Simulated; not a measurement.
An input:

Input:
```yaml
crystal:
  lattice:
    - [0.0, 2.5438376504, 2.5438376504]
    - [2.5438376504, 0.0, 2.5438376504]
    - [2.5438376504, 2.5438376504, 0.0]
  atoms:
    - { symbol: Sn, position: [0.0, 0.0, 0.0] }
    - { symbol: C, position: [0.25, 0.25, 0.25] }
kpoints:
  mp_grid: { grid: [9, 9, 9] }
  band_path:
    path:
      - [[0.0, 0.0, 0.0], [0.5, 0.0, 0.5], [0.625, 0.25, 0.625]]  # Γ-X-U
      - [[0.375, 0.375, 0.75], [0.0, 0.0, 0.0], [0.5, 0.5, 0.5], [0.5, 0.25, 0.75], [0.5, 0.0, 0.5]]  # K-Γ-L-W-X
      - [VBM, CBM]
    npoints: 18
basis: { xc_grid: 2 }
hamiltonian:
  xc: pbe
  pseudopotentials: { paw: { folder: ./paw }, kind: paw }
scf:
  n_extra_bands: 8
  convergence: { dr2_threshold: 0.0000000001 }
  occupations: { method: fixed }
checkpoint: { write: static.run }
output:
  forces: true
  stress: true
  eigenvalues: true
  cutoff_correction: 700 eV
  dos:
    e_range: [-15.0, 12.0]
    de: 0.05
    nscf_kmesh: { grid: [14, 14, 14] }
    projected: { site_lists: { cell: [C, Sn] } }
```

How many symmetry operations and irreducible k-points will the run report?

24 operations, 35 of 729 k-points.

With a cutoff of 420 eV, how many plane waves at Γ?

645.

It took around 17 core-seconds (rough) on shared server cores.

Space group F-43m (zinc blende). The start of the workflow was typed in or built on a structure type; neither database checked (COD, Materials Project) lists it. Its standing as an ambient phase is unchecked. The PBE relaxation kept the symmetry of its start; its stability against distortions is not shown here. Its formation energy is positive at this level, so the cell may be metastable or incomplete. Spin–orbit coupling is left out wherever it is not named.

Potentials: the earlier of the program's two PAW sets.

The program is a plane-wave DFT code.
